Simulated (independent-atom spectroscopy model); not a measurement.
## CaPt₃O₄: ion backscattering

Material: CaPt₃O₄, density 11.289 g/cm³ (from a DFT-relaxed cell). Calculated for a thin film: kinematic factor at the mean atomic weight, Rutherford cross section in the laboratory frame with L'Ecuyer screening, area = atoms × cross section. Energy loss, isotope splitting and nuclear resonances are left out, resolution is ideal, and atoms about as light as the ion give no peak.

Conditions: 2 MeV ⁴He ions, scattering angle 170°.

| energy (keV) | assignment | relative intensity | kinematic factor | cross section (b/sr) |
| --- | --- | --- | --- | --- |
| 725 | O | 1.3 | 0.3625 | 0.0741 |
| 1344 | Ca | 2.2 | 0.6718 | 0.515 |
| 1844 | Pt | 100.0 | 0.9218 | 7.87 |
